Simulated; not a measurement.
An input:

Input:
```yaml
crystal:
  lattice:
    - [0.0, 2.7220375677, 2.7220375677]
    - [2.7220375677, 0.0, 2.7220375677]
    - [2.7220375677, 2.7220375677, 0.0]
  atoms:
    - { symbol: Si, position: [0.0, 0.0, 0.0] }
    - { symbol: Si, position: [0.25, 0.25, 0.25] }
kpoints:
  mp_grid: { grid: [9, 9, 9] }
hamiltonian:
  xc: r2scan
  pseudopotentials: { paw: { folder: ./paw }, kind: paw }
scf:
  occupations: { method: gaussian, width: 0.01 }
relax:
  f_tol: 0.01
  max_steps: 60
  cell: { stress_tol: 0.008 }
output: { eigenvalues: true }
```

### Question
How many symmetry operations and irreducible k-points will the run report?

### Answer
48 operations, 35 of 729 k-points.

### Question
With a cutoff of 500 eV, how many plane waves at Γ?

### Answer
965.

It took about 4 core-seconds (a rough figure) on shared server cores.

Space group Fd-3m (diamond). The r²SCAN relaxation kept the symmetry of its start.

Potentials: the earlier of the program's two PAW sets. The files were generated under PBE; for other functionals the program regenerates the frozen cores, and for LDA and PBEsol the local potential too.

The program is a plane-wave DFT code.
